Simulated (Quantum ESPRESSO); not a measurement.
```
O2Si
1.0
    4.97559     0.00000     0.00000
    0.00000     4.97559     0.00000
    0.00000     0.00000     6.90089
Si O
4 8
Direct
  0.20243   0.20243   0.00000
  0.29757   0.70243   0.75000
  0.79757   0.79757   0.50000
  0.70243   0.29757   0.25000
  0.61039   0.73824   0.68204
  0.76176   0.11039   0.43204
  0.38961   0.26176   0.18204
  0.23824   0.88961   0.93204
  0.11039   0.76176   0.56796
  0.26176   0.38961   0.81796
  0.88961   0.23824   0.06796
  0.73824   0.61039   0.31796
```
The cell was made here from a computed Materials Project entry: Si1 and its equivalents moved by 0.04 Å along (0.71, 0.71, 0.00), space group kept. The parent is SiO2 in P4₃2₁2. Stability against distortions was not tested.

A lattice sum over point charges, one formal value an element (Si +4, O -2), with no Sternheimer factor, costs far less than a self-consistent run. Taken along the main axis of each site's self-consistent tensor, it gives:

```tsv
site	V along that axis, point charges (a.u.)
O (atoms 5, 6, 7, 8, 9, 10, …)	0.416
```

Q: How do the values of PBE PAW (JTH datasets; density from pw.x of a modified build of Quantum ESPRESSO, gradients reconstructed from it by a script) compare?

A: 
```csv
site,"Vzz, PAW (a.u.)",PAW over point charges
O,0.911,2.2
```
  Cores are frozen. Against all-electron runs on small test molecules, this scheme's |Vzz| missed by −6 % on Si, −2 to +6 % on O. Where η passes 0.9 the sign of Vzz means little.
